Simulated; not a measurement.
BeO (P6_3mc) was relaxed and computed twice (plane waves, PAW), once with LDA and once with PBE.

```tsv
	run 1	run 2
cell	a = 2.661 Å, b = 2.661 Å, c = 8.670 Å, α = 90.00°, β = 90.00°, γ = 120.00°	a = 2.709 Å, b = 2.709 Å, c = 8.823 Å, α = 90.00°, β = 90.00°, γ = 120.00°
gap (eV)	7.68	7.42
ΔH_f (eV/atom)	-2.94	-2.72
B₀ by P(V) fit (GPa)	232	209
K_Hill (GPa)	232	209
G_Hill (GPa)	163	153
ε∞	3.11	3.11
ε0	6.79	7.30
highest Γ mode, no LO–TO term (cm⁻¹)	1038	998
electron conductivity mass (mₑ)	0.59	0.57
Θ_D (K)	1270	1240
```

Which run used which functional?

Run 1 is LDA, run 2 is PBE.

Not the usual ambient phase: BeO, P6_3mc (Be on 2a, Be on 2b, O on 2a, O on 2b). All cells were relaxed under the symmetry of their starts (and spin orders); stability against distortions was not tested throughout.

Potentials: the later of the program's two PAW sets.

The program is a plane-wave DFT code.

Formation energies count from the lowest solids of the elements computed at the same level, not from gases.
